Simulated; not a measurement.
# Is this BRh3 stable against decomposition?

These are results of DFT PBE, scalar-relativistic, plane waves, PAW, not measurements. Settings: cutoff 420 eV, Γ-centred meshes spaced at most about 0.3 Å⁻¹, and about 0.25 Å⁻¹ or finer for metals (2π included), Gaussian smearing. No spin polarisation.

The zero of energy is the elements' standard structures at the same level; no fitted shifts are applied.

All energies are static (0 K, no zero-point motion).

The competitors are the elements and 3 reference phases of this chemical system (from databases or known types: B4Rh5, BRh, BRh2), relaxed at the same level; other known phases may be missing.

The candidate was reached from: NbIr3 type (Pm-3m).

```
B Rh
1.0
     3.68572    0.00000    0.00000
     0.00000    3.68572    0.00000
     0.00000    0.00000    3.68572
B Rh
1 3
Direct
  0.00000 0.00000 0.00000
  0.00000 0.50000 0.50000
  0.50000 0.00000 0.50000
  0.50000 0.50000 0.00000
```

Task: Where does it stand against these competitors?

Result: Not stable. Its formation energy is 0.425 eV/atom. The lowest competing mixture at this composition is this:

```json
{"phase": "Rh", "space group": "-", "source": "element", "share of atoms": "0.4375", "ΔE_f (eV/atom)": "-0.0007"}
{"phase": "B4Rh5", "space group": "P6_3/mmc (No. 194)", "source": "Materials Project", "share of atoms": "0.5625", "ΔE_f (eV/atom)": "-0.372"}
```

The lowest database cell of Rh (-0.0007) lies slightly below the reference, hence the non-zero entry.

The mixture lies at -0.210 eV/atom, and the candidate lies 0.64 eV/atom above it (0.63 eV/atom from unrounded values). The candidate matches no cell in the subsets of the Crystallography Open Database and the Materials Project at hand. A phase this far over the hull is unlikely to be made. It has the Cu3Au (L1_2) type.
